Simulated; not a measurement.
A relaxed cell of InRh is given with its symmetry left out. It was relaxed at this level from a cell as deposited in COD.

Level of theory: DFT PBE, scalar-relativistic, plane waves, PAW. Cutoff 420 eV, Γ-centred mesh, Gaussian smearing, no spin polarisation.

```
In Rh
1.0
     3.23715    0.00000    0.00000
     0.00000    3.23715    0.00000
     0.00000    0.00000    3.23715
In Rh
1 1
Direct
  0.50000 0.50000 0.50000
  0.00000 0.00000 0.00000
```

Formation energies are uncorrected and refer to the elements' standard structures at the same level.

Question: What space group does it have?

Answer: Pm-3m (No. 221), the caesium chloride type. Conventional cell: a = 3.237 Å. In has 8 Rh at 2.80 Å and 6 In at 3.24 Å; around Rh lie 8 In at 2.80 Å and 6 Rh at 3.24 Å.

Question: What is its formation energy per atom?

Answer: −0.40 eV/atom. A negative formation energy is needed for stability but isn't enough: competing phases decide.

Question: Is it a metal?

Answer: Yes, bands cross the Fermi level on the 18×18×18 mesh.

The last run used an 18×18×18 mesh for its 2-atom cell and Gaussian smearing of 0.10 eV. A later test with randomly moved atoms ended 4 meV/atom lower, in P4/mmm at a loose tolerance, which is no clear verdict on its stability.

Wall-clock times with 2 atoms in the input, where recorded: PBE single point (2 runs), 0.52 to 1.6 s each; PBE cell relaxation (2 runs), 2.6 to 8.1 s each. They ran on one thread of Intel Xeon 6975P-C (Granite Rapids). Each time covers all that its run computed. The hosts were shared with other jobs. The program was a development build.
